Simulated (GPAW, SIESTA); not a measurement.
Given: the input of a run of SIESTA 5.4.2 on ZrB. 

ZrB.fdf

```
SystemName                      ZrB
SystemLabel                     ZrB
NumberOfSpecies                 2
NumberOfAtoms                   2
%block ChemicalSpeciesLabel
  1  40 Zr
  2   5 B
%endblock ChemicalSpeciesLabel

UseStructFile                   true

%block kgrid.MonkhorstPack
   10   0   0  0.0
    0  10   0  0.0
    0   0  10  0.0
%endblock kgrid.MonkhorstPack
XC.Functional                   GGA
XC.Authors                      PBE
PAO.BasisSize                   DZP
PAO.EnergyShift                 0.003 Ry
Mesh.Cutoff                     800 Ry
OccupationFunction              FD
ElectronicTemperature           0.05 eV
MaxSCFIterations                120
SCF.MustConverge                false
SCF.Mixer.Method                Pulay
SCF.Mixer.Weight                0.25
SCF.Mixer.History               8
SCF.DM.Tolerance                5.0e-05
SCF.H.Tolerance                 1.0e-03 eV
WriteForces                     true
Charge.Mulliken                 end
%block PAO.Basis
  Zr 5
  n=4 0 2
    3.497 0.000
  n=5 0 2
    9.041 0.000
  n=4 1 2
    4.057 0.000
  n=5 1 1
    9.041
  n=4 2 2
    7.356 0.000
%endblock PAO.Basis
```

ZrB.STRUCT_IN

```
   0.0000000000     2.3250000000     2.3250000000
   2.3250000000     0.0000000000     2.3250000000
   2.3250000000     2.3250000000     0.0000000000
2
1  40    0.0000000000     0.0000000000     0.0000000000
2   5    0.5000000000     0.5000000000     0.5000000000
```

Potentials or basis: PseudoDojo 0.4 standard (PBE files), converted to PSML, two zetas on semicore shells, DZP (energy shift 0.003 Ry; two zetas on semicore shells).

Command:

```bash
$ siesta < ZrB.fdf > ZrB.out 2>&1
```

Question: Set up the same calculation for GPAW 26.7.0 (ASE script). Potentials or basis there: GPAW PAW data sets (gpaw-data 1.2.1), cutoff 800 eV.

Answer: As run (cutoffs and basis follow the program's own potentials, and thresholds, step limits or extra output files can differ):

File run.py:

```python
from ase import Atoms
from ase.dft.bandgap import bandgap
from ase.io import write
from ase.units import Bohr, GPa
from gpaw import GPAW, PW
from gpaw.elf import elf_from_dft_calculation

atoms = Atoms(['Zr', 'B'],
              cell=[[0.0, 2.325, 2.325],
                    [2.325, 0.0, 2.325],
                    [2.325, 2.325, 0.0]],
              scaled_positions=[[0.0, 0.0, 0.0],
                                [0.5, 0.5, 0.5]],
              pbc=True)

calc = GPAW(mode=PW(800),
            xc='PBE',
            kpts={'size': (10, 10, 10), 'gamma': True},
            occupations={'name': 'fermi-dirac', 'width': 0.05},
            nbands=17,
            convergence={'density': 1e-05, 'energy': 1e-05},
            maxiter=150,
            txt='gpaw.txt')
atoms.calc = calc
energy = atoms.get_potential_energy()
forces = atoms.get_forces()
stress = atoms.get_stress()
calc.write('gs.gpw')
write('result.traj', atoms)
print(f'Energy: {energy:.6f} eV')
print('Forces (eV/A):')
print(forces.round(4))
print('Stress (GPa):', (stress / GPa).round(3))
print('Fermi level:', round(calc.get_fermi_level(), 4), 'eV')
print(f'Gap: {bandgap(calc)[0]:.4f} eV, direct: {bandgap(calc, direct=True)[0]:.4f} eV')

# fields on the real-space grid
write('density.cube', atoms, data=calc.get_pseudo_density() * Bohr**3)
write('potential.cube', atoms, data=calc.get_electrostatic_potential())
write('elf.cube', atoms, data=elf_from_dft_calculation(calc).data)
```

Potentials or basis: GPAW PAW data sets (gpaw-data 1.2.1), pw.

Command:

```console
$ OMP_NUM_THREADS=1 python run.py
```

Both were run:

|  | SIESTA | GPAW |
| --- | --- | --- |
| Pressure | 35.7 GPa | 33.9 GPa |

The cell lies far from this level's equilibrium.

Pressure is positive in compression.

Wall time with 2 atoms in the input: PBE single point in GPAW, 14 s on one thread of Intel Xeon 6975P-C (Granite Rapids). Time covers all that its run computed. The hosts were shared, so the times are rough.
